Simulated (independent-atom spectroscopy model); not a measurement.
Cs₄PbBr₆: calculated X-ray and electron spectroscopy data

Density 4.194 g/cm³ (from a DFT-relaxed cell); formula mass 1220 g/mol; mass fractions Cs 43.6 %, Pb 17.0 %, Br 39.4 %.

**Microprobe k-ratios.** Simulated microprobe data: single-scattering Monte Carlo (8000 tracks, Dirac elastic cross sections, Joy-Luo stopping), k-ratios against notional pure-element standards, absorption on the way out, no fluorescence or Coster-Kronig feeding. H to Be give no line.

Beam 15 keV at normal incidence, take-off angle 40°.

```tsv
line	mass share (%)	k-ratio	k / mass fraction	escaping fraction	mean depth (nm)
Cs Lα	43.6	0.406	0.93	0.89	360
Pb Mα	17.0	0.127	0.75	0.66	410
Br Lα	39.4	0.284	0.72	0.52	430
```

**Electron backscattering and penetration.** Simulated by single-scattering Monte Carlo in a thick homogeneous target (6000 tracks per energy, so values carry statistical noise): Dirac partial-wave elastic cross sections of free atoms and continuous slowing down by the Joy-Luo formula, without straggling or secondary electrons. Tracks are followed down to 3 % of the beam energy or 100 eV, whichever is larger.

Beam tilt 0° from the normal.

```
beam (keV)  backscatter coefficient  mean exit energy / beam energy  depth holding 99 % of tracks (nm)  median deposition depth (nm)  radius holding 90 % of exits (nm)
         2                     0.38                            0.72                                 78                            22                                 33
        15                     0.40                            0.74                               1500                           430                                770
        30                     0.41                            0.74                               4400                          1300                               2400
```

Time and hardware: of two timed runs behind this (inputs of 22 atoms), the shorter took 1.2 s of wall time and the longer 2.6 s, on one thread of Intel Xeon at 2.6 GHz. The hosts were shared, so the times are rough.
